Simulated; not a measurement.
SnO₂ in space group P4_2/nmc (No. 137; Sn on 2a, O on 4d) under volume change, PBEsol (plane waves, PAW), shape and atoms relaxed at each volume.

| V (Å³/atom) | E − E(relaxed) (meV/atom) | P (GPa) | gap on the k-mesh (eV) |
|---|---|---|---|
| 10.365 | 53.8 | 18.67 | 1.51 |
| 10.706 | 22.2 | 11.18 | 1.29 |
| 11.048 | 5.2 | 5.02 | 1.10 |
| 11.390 | 0.0 | -0.02 | 0.94 |
| 11.731 | 4.6 | -4.12 | 0.80 |
| 12.073 | 16.9 | -7.34 | 0.68 |
| 12.415 | 35.3 | -9.86 | 0.57 |

### Question
What does a third-order Birch–Murnaghan fit give for V₀, B₀ and B′?

### Answer
V₀ = 11.39 Å³/atom, B₀ = 150 GPa, B′ = 6.1.

### Question
How does the gap respond to pressure near equilibrium?

### Answer
dE_g/d ln V ≈ -5.1 eV, so dE_g/dP = −(dE_g/d ln V)/B₀ ≈ 34 meV/GPa (for the gap sampled on this mesh).

A made-up cell: these elements were put on the sites of a structure type; neither database checked (COD, Materials Project) lists it. It is not the phase usual at ambient conditions (space group No. 136). Symmetry was held in the PBEsol relaxation. At this level the phase is dynamically unstable (imaginary phonons). Scalar-relativistic: spin–orbit coupling is off unless named, which matters more the heavier the elements.

Potentials: the earlier of the program's two PAW sets. The files were generated under PBE; for other functionals the program regenerates the frozen cores, and for LDA and PBEsol the local potential too.
